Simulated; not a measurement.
Gd:
```xyz
1
Lattice="0.0000 2.5856 2.5856 2.5856 0.0000 2.5856 2.5856 2.5856 0.0000" Properties=species:S:1:pos:R:3 pbc="T T T"
Gd     0.0000     0.0000     0.0000
```
Starting moments (μB, in the order of the atoms Gd): 8.0.

This is the r²SCAN-relaxed structure.

Problem. All from r²SCAN in a plane-wave PAW code, unless another level is named. Give the bulk modulus (Birch–Murnaghan fit).

Solution. 34.7 GPa.

Problem. Predict the elastic constants (relaxed ions, GPa).

Solution. C11 = 48.2, C12 = 29.0, C44 = 33.1.

Space group Fm-3m (fcc (Cu type)). A made-up cell: these elements were put on the sites of a structure type; the Crystallography Open Database copy checked does not list it. It is not the phase usual at ambient conditions (space group No. 194). Symmetry was held in the r²SCAN relaxation; its stability against distortions is not shown here. Magnetic state: ferromagnetic, chosen from 3 collinear starts compared on coarse meshes (ties went to the first, and starts can fall back to one state), not a proven ground state. Caveat: open 4f shells can settle in a state that is not the lowest. Other orbital occupations within this spin state were not tried. No Hubbard U is applied. As this level gives no gap, shear constants depend on the k-mesh and smearing (Fermi–Dirac, 0.1 eV here). Scalar-relativistic: spin–orbit coupling is off unless named, which matters more the heavier the elements.

Potentials: the later of the program's two PAW sets.
